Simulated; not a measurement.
A run. Input:

Input:
```yaml
crystal:
  lattice:
    - [0.0, 2.6748104438, 2.6748104438]
    - [2.6748104438, 0.0, 2.6748104438]
    - [2.6748104438, 2.6748104438, 0.0]
  atoms:
    - { symbol: La, position: [0.0, 0.0, 0.0] }
    - { symbol: C, position: [0.5, 0.5, 0.5] }
kpoints:
  mp_grid: { grid: [10, 10, 10] }
  band_path:
    path:
      - [[0.0, 0.0, 0.0], [0.5, 0.0, 0.5], [0.625, 0.25, 0.625]]  # Γ-X-U
      - [[0.375, 0.375, 0.75], [0.0, 0.0, 0.0], [0.5, 0.5, 0.5], [0.5, 0.25, 0.75], [0.5, 0.0, 0.5]]  # K-Γ-L-W-X
    npoints: 12
basis: { ecutwfc: 600, xc_grid: 2 }
hamiltonian:
  xc: pbesol
  pseudopotentials: { paw: { folder: ./paw }, kind: paw_fr }
magnetization: { noncollinear: true, spin_orbit: true }
scf:
  n_extra_bands: 13
  convergence: { dr2_threshold: 0.0000000001 }
  occupations: { method: gaussian, width: 0.05 }
output: { eigenvalues: true }
```

Output (shortened):

```
Pseudopotentials: kind: paw_fr
Pseudopotential: La, paw, valence charge 11
Pseudopotential: C, paw, valence charge 4
Functional definition: PBEsol
non-collinear run that drives no moment, with spin-orbit …
Crystal: 2 atoms, lattice volume = 38.274 Å³
Basis set: ecut = 600 eV, 1243 PW (Γ), exchange–correlation on 64×64×64 points (8 copies of the dense FFT grid, shifted against one another)
Bands: 28, of which v1, the nominal top of the filled ones, is band 15 counted from 1 (14 counted from 0)
Symmetry: 48 space group operations + 48 with time reversal
k-points: 47 of 1000
Projection manifold: j_resolved (fully-relativistic pseudo-atomic orbitals)
PAW frozen core: La, regenerated for the run's functional, and the local potential with it
PAW frozen core: C, regenerated for the run's functional, and the local potential with it
Initial density: superposition of atomic densities (chi_scale 0.1, normalization cell, long waves kept (reshape's long-wave potential 0.00 eV rms))
Initial wavefunctions: pseudopotential atomic-orbital guess
Eigensolver: davidson
Functional: x = pbesol(κ = 0.804, μ = 0.12345679012345678), c = pbesol(β = 0.046)
SCF iter   1: F=—  HF=-6412.725098 eV  |F-HF|=—  |Δ(HF+E_count)|=         —  Δρ=3.39e-2  dr2=7.36e-1  dr2_m=0.00e0 (ungated)  ethr=3.10e-3  |M|=0.00e0 ∫|m|=0.00e0 μB  |m|>n=0.0e0 m-floor=0.0e0 τ_xc=0.0e0  β_m=0.30  ⟨swp⟩=4.2  Hψ=3146  notcnv=0  defer=10
all-band conjugate gradients solve this SCF's bands
preconditioner: auto → none
SCF iter   2: F=—  HF=-6412.637931 eV  |F-HF|=—  |Δ(HF+E_count)|=   8.72e-2  Δρ=2.20e-2  dr2=2.48e-1  dr2_m=0.00e0 (ungated)  ethr=3.10e-3  |M|=0.00e0 ∫|m|=0.00e0 μB  |m|>n=0.0e0 m-floor=0.0e0 τ_xc=0.0e0  β_m=0.51  ⟨swp⟩=2.1  Hψ=964  notcnv=0  defer=340
SCF iter   3: F=—  HF=-6412.603548 eV  |F-HF|=—  |Δ(HF+E_count)|=   3.44e-2  Δρ=7.56e-3  dr2=3.21e-2  dr2_m=0.00e0 (ungated)  ethr=1.66e-3  |M|=0.00e0 ∫|m|=0.00e0 μB  |m|>n=0.0e0 m-floor=0.0e0 τ_xc=0.0e0  β_m=0.56  ⟨swp⟩=2.1  Hψ=627  notcnv=0  defer=344
SCF iter   4: F=—  HF=-6412.598923 eV  |F-HF|=—  |Δ(HF+E_count)|=   4.63e-3  Δρ=7.48e-4  dr2=1.55e-4  dr2_m=0.00e0 (ungated)  ethr=2.14e-4  |M|=0.00e0 ∫|m|=0.00e0 μB  |m|>n=0.0e0 m-floor=0.0e0 τ_xc=0.0e0  β_m=0.78  ⟨swp⟩=2.3  Hψ=781  notcnv=0  defer=350
SCF iter   5: F=—  HF=-6412.599159 eV  |F-HF|=—  |Δ(HF+E_count)|=   2.37e-4  Δρ=3.07e-4  dr2=4.94e-5  dr2_m=0.00e0 (ungated)  ethr=1.03e-6  |M|=0.00e0 ∫|m|=0.00e0 μB  |m|>n=0.0e0 m-floor=0.0e0 τ_xc=0.0e0  β_m=0.63  ⟨swp⟩=2.0  Hψ=966  notcnv=0  defer=350
SCF iter   6: F=—  HF=-6412.599138 eV  |F-HF|=—  |Δ(HF+E_count)|=   2.17e-5  Δρ=5.98e-5  dr2=1.60e-6  dr2_m=0.00e0 (ungated)  ethr=3.29e-7  |M|=0.00e0 ∫|m|=0.00e0 μB  |m|>n=0.0e0 m-floor=0.0e0 τ_xc=0.0e0  β_m=0.81  ⟨swp⟩=2.0  Hψ=790  notcnv=0  defer=350
SCF iter   7: F=—  HF=-6412.599137 eV  |F-HF|=—  |Δ(HF+E_count)|=   8.29e-7  Δρ=2.88e-6  dr2=2.44e-9  dr2_m=0.00e0 (ungated)  ethr=1.07e-8  |M|=0.00e0 ∫|m|=0.00e0 μB  |m|>n=0.0e0 m-floor=0.0e0 τ_xc=0.0e0  β_m=0.90  ⟨swp⟩=2.0  Hψ=985  notcnv=0  defer=350
SCF iter   8: F=-6412.599137 eV  HF=-6412.599137 eV  |F-HF|=5.46e-12  |Δ(HF+E_count)|=  7.73e-10  Δρ=2.61e-7  dr2=1.27e-11  dr2_m=0.00e0 (ungated)  ethr=1.00e-12  |M|=0.00e0 ∫|m|=0.00e0 μB  |m|>n=0.0e0 m-floor=0.0e0 τ_xc=0.0e0  ⟨swp⟩=9.1  Hψ=3289  notcnv=0
SCF 1 converged in 8 iterations: F = -6412.599137 eV  dr2 = 1.27e-11
NSCF: frozen V_eff on 74 k-points
SCF converged after 8 iterations
Magnetization: |M| = 0.0000 μB,  M = (+0.0000, +0.0000, +0.0000) μB
Absolute magnetization: 0.0000 μB (∫|m|)
  site 0: m = (+0.0000, +0.0000, +0.0000) μB, |m| = 0.0000 μB  (R = 1.10 Å)
  site 1: m = (+0.0000, +0.0000, +0.0000) μB, |m| = 0.0000 μB  (R = 1.10 Å)
Free energy (F): -6412.599137 eV
Harris-Foulkes:  -6412.599137 eV  (|F-HF|=5.46e-12)
Internal energy: -6412.595303 eV  (E = F + TS)
E sigma→0 (E₀):  -6412.597220 eV
Entropy (-TS):   -0.003834 eV (-1.917 meV/atom)
Fermi energy:    11.124088 eV
--- Per-component energies (eV) ---
  E_band       = -3.801499
  E_kinetic    = 264.367320
  E_local      = -304.962680  (includes V_loc(G=0)·N_el)
  E_nonlocal   = 118.677515
  E_hartree    = 102.321556
  E_xc         = -185.844128
  E_vxc        = -199.140758  (∫ρ·V_xc dr)
  E_paw        = -5432.915400  (= ΣΔE_a)
  E_vpaw       = -87.385993  (= ΣTr[D̂ρ^β])
  E_aug_tail   = 0.000002  (compensation charges beyond the density's cutoff)
  E_ewald      = -974.430614
  E_core_change = 0.191126  (= ΣΔE_core)
  E_smearing   = -0.003834  (= −TS)
  E_closure    = 0.000000  (closes the sum)
  Σ components = -6412.599137   (vs F -6412.599137, Δ=0.00e0)
  [band-id]    e_kinetic+e_local+e_nonlocal+2·e_hartree+e_vxc+e_vpaw+e_augmentation_tail = -3.801483   (vs E_band -3.801499, Δ=1.65e-5)
--- Band table (eV; the first three rows and the last of 47) ---
  k-point 0: bands = ["-19.8657", "-19.8657", "-4.7593", "-4.7593", "-2.2160", "-2.2160", "-2.2160", "-2.2160", "2.4121", "2.4121", "11.5357", "11.5357", "11.6019", "11.6019", "11.6019", "11.6019", "13.7798", "13.7798", "13.7798", "13.7798", "13.8904", "13.8904", "14.2523", "14.2523", "15.3823", "15.3823", "15.4127", "15.4127"]
  k-point 1: bands = ["-19.8463", "-19.8463", "-4.8218", "-4.8218", "-2.3971", "-2.3971", "-2.2296", "-2.2296", "2.6733", "2.6733", "11.1527", "11.1527", "11.2937", "11.2937", "11.3196", "11.3196", "13.5455", "13.5455", "13.9262", "13.9262", "13.9932", "13.9932", "14.6603", "14.6603", "15.3552", "15.3552", "15.3781", "15.3781"]
  k-point 2: bands = ["-19.7947", "-19.7947", "-5.0016", "-5.0016", "-2.7753", "-2.7753", "-2.2650", "-2.2650", "3.2825", "3.2825", "10.2441", "10.2441", "10.7186", "10.7186", "10.7261", "10.7261", "13.4902", "13.4902", "14.2560", "14.2560", "14.3086", "14.3086", "15.0324", "15.0324", "15.3090", "15.3090", "15.3178", "15.3178"]
  k-point 46: bands = ["-19.5868", "-19.5868", "-5.4728", "-5.4728", "-3.3447", "-3.3447", "-3.0915", "-3.0915", "3.1630", "3.1630", "10.0540", "10.0540", "11.0633", "11.0633", "11.5287", "11.5287", "13.3696", "13.3696", "14.3406", "14.3406", "14.8901", "14.8901", "15.1203", "15.1203", "15.1901", "15.1901", "15.2577", "15.2577"]
  band table: 28 of 28 bands, residual norms ≤ 1.0e-3 eV
```

Cost: very roughly 18 core-seconds on shared cores.

Space group Fm-3m (rock salt). The start of the workflow was typed in or built on a structure type; neither database checked (COD, Materials Project) lists it. Its standing as an ambient phase is unchecked. Symmetry was held in the PBEsol relaxation. At this level the phase is dynamically unstable (imaginary phonons). Its formation energy is positive at this level, so the cell may be metastable or incomplete.

Potentials: the earlier of the program's two PAW sets. The files were generated under PBE; for other functionals the program regenerates the frozen cores, and for LDA and PBEsol the local potential too.

The program is a plane-wave DFT code.
